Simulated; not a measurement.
Cu2Se:
```
Cu2Se
1.0
    0.00000     2.86931     2.86931
    2.86931     0.00000     2.86931
    2.86931     2.86931     0.00000
Cu Se
2 1
Direct
  0.75000   0.75000   0.75000
  0.50000   0.50000   0.50000
  0.00000   0.00000   0.00000
```

Relaxed with r²SCAN. Special points in fractions of this cell's reciprocal vectors: Γ (0.000, 0.000, 0.000); X (0.500, 0.000, 0.500); U (0.625, 0.250, 0.625); K (0.375, 0.375, 0.750); L (0.500, 0.500, 0.500); W (0.500, 0.250, 0.750).

### Question
List the band energies nearest the Fermi level at these points for r²SCAN in a plane-wave PAW code.

### Answer
In eV from the Fermi level; about four levels below and three above (degenerate sets whole), none deeper than 8.9 eV; points with the same levels are listed once.

```csv
k,below,above
Γ,-1.14 -0.22 -0.22 -0.22,5.75 5.75 5.75
X,-1.87 -1.80 -1.63 -1.63,0.19 3.93 8.73
U,-1.79 -1.72 -1.65 -1.42,1.41 4.84 7.11
L,-1.80 -1.80 -1.70 -0.20 -0.20,1.24 4.24 4.24
W,-1.84 -1.80 -1.67 -1.61,3.01 4.46 5.35
```

Space group F-43m. The workflow started from an entry of the Crystallography Open Database (COD). Whether it is the stable phase at ambient conditions was not checked. The cell was relaxed with r²SCAN under the symmetry of its start. At this level the phase is mechanically unstable. The run is not spin-polarised. A small band overlap can be real or an error of a semilocal functional. The Fermi level of a semimetal is unsure by some 0.05 eV on such meshes. Scalar-relativistic: spin–orbit coupling is off unless named, which matters more the heavier the elements.

Potentials: the later of the program's two PAW sets.
